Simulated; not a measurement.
NaHO:
Space group Cmcm (No. 63); a = 3.437 Å, b = 11.591 Å, c = 3.422 Å, α = 90.00°, β = 90.00°, γ = 90.00°

```tsv
atom	site	symmetry	x	y	z
Na	4c	m2m	0.0000	0.6632	0.2500
H	4c	m2m	0.0000	0.0516	0.7500
O	4c	m2m	0.0000	0.1353	0.7500
```
(The calculation used a cell of 6 atoms; values per cell refer to that cell.)

Relaxed at zero pressure with PBE (plane waves, PAW).

Q: The volume is raised by 3 % and shape and atoms relax at that volume. What pressure results, and how do the axes share the change?

A: -0.3 GPa; a 0.2 %, b 2.5 %, c 0.3 %; the energy rises by less than 1 meV/atom. The soft b axis takes nearly all of the change. The small shares of a and c are rough, since the shape was relaxed only to a stress tolerance of 0.05 GPa.

Q: The gap sampled on the k-mesh is 2.83 eV before. And after?

A: 2.74 eV.

Q: Give the new structure.

A: 
Space group Cmcm (No. 63); a = 3.4439 Å, b = 11.8828 Å, c = 3.4315 Å, α = β = γ = 90.00°

```tsv
atom	site	symmetry	x	y	z
Na	4c	m2m	0.0000	0.6652	0.2500
H	4c	m2m	0.0000	0.0565	0.7500
O	4c	m2m	0.0000	0.1381	0.7500
```

The phase is kept; no other phase was compared at this pressure.

The first step of the workflow began from a Materials Project structure, measured or hypothetical; the Crystallography Open Database copy checked does not list it. COD files the formula under space group No. 11, so this cell is another polymorph or a model. Its standing as an ambient phase is unchecked. The cell was relaxed with PBE under the symmetry of its start; its stability against distortions is not shown here.

Potentials: the later of the program's two PAW sets.
